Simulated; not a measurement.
Input:

Input:
```yaml
crystal:
  lattice:
    - [0.0, 1.9054708949, 1.9054708949]
    - [1.9054708949, 0.0, 1.9054708949]
    - [1.9054708949, 1.9054708949, 0.0]
  atoms:
    - { symbol: Ir, position: [0.0, 0.0, 0.0] }
kpoints:
  mp_grid: { grid: [18, 18, 18] }
  band_path:
    path:
      - [[0.0, 0.0, 0.0], [0.5, 0.0, 0.5], [0.625, 0.25, 0.625]]  # Γ-X-U
      - [[0.375, 0.375, 0.75], [0.0, 0.0, 0.0], [0.5, 0.5, 0.5], [0.5, 0.25, 0.75], [0.5, 0.0, 0.5]]  # K-Γ-L-W-X
    npoints: 18
basis: { xc_grid: 2 }
hamiltonian:
  xc: lda
  pseudopotentials: { paw: { folder: ./paw }, kind: paw }
scf:
  n_extra_bands: 8
  convergence: { dr2_threshold: 0.0000000001 }
  occupations: { method: gaussian, width: 0.1 }
checkpoint: { write: metal.run }
output:
  forces: true
  stress: true
  eigenvalues: true
  cutoff_correction: 700 eV
  dos:
    e_range: [-15.0, 12.0]
    de: 0.05
    nscf_kmesh: { grid: [28, 28, 28] }
    projected: { site_lists: { cell: [Ir] } }
```

Output (shortened):

```
Pseudopotential: Ir, paw, valence charge 17
Functional definition: SPW92
Crystal: 1 atoms, lattice volume = 13.837 Å³
Basis set: ecut = 420 eV, 283 PW (Γ), exchange–correlation on 40×40×40 points (8 copies of the dense FFT grid, shifted against one another)
Bands: 17, of which v1, the nominal top of the filled ones, is band 9 counted from 1 (8 counted from 0)
Symmetry: 48 space group operations
Space group: Fm-3m (ITA 225), of the structure as read, at distance tolerance 2.4e-5 Å
k-points: 195 of 5832
SCF iter   1: F=—  HF=-11664.657009 eV  |F-HF|=—  |Δ(HF+E_count)|=         —  Δρ=5.04e-2  dr2=2.48e-1  ethr=3.10e-3  ⟨swp⟩=5.0  Hψ=16347  notcnv=0  defer=2
preconditioner: auto → none
SCF iter   2: F=—  HF=-11664.562131 eV  |F-HF|=—  |Δ(HF+E_count)|=   9.49e-2  Δρ=1.58e-2  dr2=7.48e-3  ethr=1.46e-3  ⟨swp⟩=2.3  Hψ=6100  notcnv=0  defer=595
SCF iter   3: F=—  HF=-11664.558783 eV  |F-HF|=—  |Δ(HF+E_count)|=   3.35e-3  Δρ=6.96e-3  dr2=1.51e-3  ethr=4.40e-5  ⟨swp⟩=1.1  Hψ=2882  notcnv=0  defer=595
SCF iter   4: F=—  HF=-11664.557955 eV  |F-HF|=—  |Δ(HF+E_count)|=   8.28e-4  Δρ=1.88e-4  dr2=1.59e-6  ethr=8.88e-6  ⟨swp⟩=1.0  Hψ=2720  notcnv=0  defer=595
SCF iter   5: F=—  HF=-11664.557954 eV  |F-HF|=—  |Δ(HF+E_count)|=   1.30e-6  Δρ=3.21e-5  dr2=6.68e-8  ethr=9.33e-9  ⟨swp⟩=2.0  Hψ=4386  notcnv=0  defer=595
SCF iter   6: F=—  HF=-11664.557954 eV  |F-HF|=—  |Δ(HF+E_count)|=   2.40e-8  Δρ=2.51e-6  dr2=5.16e-10  ethr=3.93e-10  ⟨swp⟩=2.0  Hψ=4388  notcnv=0  defer=595
SCF iter   7: F=-11664.557954 eV  HF=-11664.557954 eV  |F-HF|=3.64e-12  |Δ(HF+E_count)|=  1.98e-10  Δρ=1.48e-7  dr2=1.16e-12  ethr=1.00e-12  ⟨swp⟩=8.0  Hψ=13916  notcnv=0
SCF 1 converged in 7 iterations: F = -11664.557954 eV  dr2 = 1.16e-12
NSCF: frozen V_eff on 110 k-points
NSCF: frozen V_eff on 624 k-points
SCF converged after 7 iterations
Free energy (F): -11664.557954 eV
Harris-Foulkes:  -11664.557954 eV  (|F-HF|=3.64e-12)
Internal energy: -11664.553090 eV  (E = F + TS)
E sigma→0 (E₀):  -11664.555522 eV
Entropy (-TS):   -0.004863 eV (-4.863 meV/atom)
Estimated correction to a cutoff of 700 eV: -0.001341 eV
Fermi energy:    26.204769 eV
--- Per-component energies (eV) ---
  E_band       = -78.617670
  E_kinetic    = 541.733456
  E_local      = -1079.540283  (includes V_loc(G=0)·N_el)
  E_nonlocal   = 196.950594
  E_hartree    = 403.186594
  E_xc         = -229.815766
  E_vxc        = -257.557493  (∫ρ·V_xc dr)
  E_paw        = -8994.175624  (= ΣΔE_a)
  E_vpaw       = -286.577428  (= ΣTr[D̂ρ^β])
  E_aug_tail   = 0.000335  (compensation charges beyond the density's cutoff)
  E_ewald      = -2503.304079
  E_core_change = 0.411683  (= ΣΔE_core)
  E_smearing   = -0.004863  (= −TS)
  E_closure    =  0.000000  (closes the sum)
  Σ components = -11664.557954   (vs F -11664.557954, Δ=0.00e0)
  [band-id]    e_kinetic+e_local+e_nonlocal+2·e_hartree+e_vxc+e_vpaw+e_augmentation_tail = -78.617632   (vs E_band -78.617670, Δ=3.77e-5)
--- Forces (eV/Å), atoms counted from 1 ---
  atom   1  Ir     0.00000000     0.00000000     0.00000000
  max |Σ_I F_I| component: 0.0 eV/Å
--- Stress (GPa, compression-positive) ---
       -0.000358       0.000000       0.000000
        0.000000      -0.000358       0.000000
        0.000000       0.000000      -0.000358
  P = ⅓ Tr σ = -0.0004 GPa (-0.004 kbar)
--- Band table (eV; the first three rows and the last of 195) ---
  k-point 0: bands = ["-66.9100", "-23.2238", "-23.2238", "-23.2238", "14.7733", "22.1235", "22.1235", "22.1235", "24.9441", "24.9441", "39.7638", "45.3410", "45.3410", "45.3410", "50.9601", "60.5452", "60.5452"]
  k-point 1: bands = ["-66.9078", "-23.2507", "-23.2274", "-23.2274", "14.9153", "22.0464", "22.1854", "22.1854", "24.9023", "24.9023", "40.0118", "44.6937", "45.5788", "45.5788", "51.7653", "58.7973", "59.6982"]
  k-point 2: bands = ["-66.9015", "-23.3280", "-23.2380", "-23.2380", "15.3260", "21.8493", "22.3478", "22.3478", "24.8106", "24.8106", "40.6938", "43.3706", "46.2729", "46.2729", "53.2590", "56.4022", "57.7419"]
  k-point 194: bands = ["-66.8130", "-23.8325", "-23.7473", "-23.5496", "19.6187", "20.6015", "21.6971", "24.3963", "27.7202", "34.4490", "34.6695", "35.9498", "39.7470", "50.9043", "51.5325", "53.9106", "59.6825"]
```

Cost: roughly 11 core-seconds on shared cores.

The cell was relaxed with LDA under the symmetry of its start. No spin polarisation was allowed. Spin–orbit coupling is left out wherever it is not named.

Potentials: the earlier of the program's two PAW sets. The files were generated under PBE; for other functionals the program regenerates the frozen cores, and for LDA and PBEsol the local potential too.

The program is a plane-wave DFT code.
